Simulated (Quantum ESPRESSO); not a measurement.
Quadrupole interaction in Na₂WO₄

```
Na2WO4
1.0
    0.00000     4.53744     4.53744
    4.53744     0.00000     4.53744
    4.53744     4.53744     0.00000
Na W O
4 2 8
Direct
  0.12500   0.62500   0.62500
  0.62500   0.62500   0.12500
  0.62500   0.12500   0.62500
  0.62500   0.62500   0.62500
  0.25000   0.25000   0.25000
  0.00000   0.00000   0.00000
  0.90767   0.36411   0.36411
  0.88589   0.88589   0.34233
  0.36411   0.90767   0.36411
  0.88589   0.88589   0.88589
  0.36411   0.36411   0.36411
  0.88589   0.34233   0.88589
  0.36411   0.36411   0.90767
  0.34233   0.88589   0.88589
```
Geometry: a computed entry of the Materials Project; it was not checked against measured cells. It is Na2WO4 in Fd-3m; whether this form has been observed was not checked. Stability against distortions was not tested. The run has no spin polarisation.

Computed: field gradients by a PBE PAW density (pw.x of a modified build of Quantum ESPRESSO, JTH datasets) with the all-electron reconstruction of Petrilli and co-workers, 30 Ha, k-mesh 4×4×4 through Γ.

```
site                              site symmetry  Vzz (10²¹ V/m²)   η_Q  ∣C_Q∣ (MHz)
--------------------------------  -------------  ---------------  ----  -----------
Na (atoms 1, 2, 3, 4)                       -3m             0.95  0.00  2.39 (²³Na)
W (atoms 5, 6)                             -43m                0     –            –
O (atoms 7, 8, 9, 10, 11, 12, …)             3m             2.03  0.00   1.26 (¹⁷O)
```

Quadrupole moments taken as inputs (sizes, barn, from the tables of PySCF and pymatgen): ²³Na 0.104, ¹⁷O 0.0256.

Convention: |Vzz| is the largest principal value, η_Q = (Vxx − Vyy)/Vzz, |C_Q| = |eQVzz/h|. Cores are frozen. Against all-electron runs on small test molecules, this scheme's |Vzz| missed by −2 to +6 % on O. Na had no test against all-electron runs.
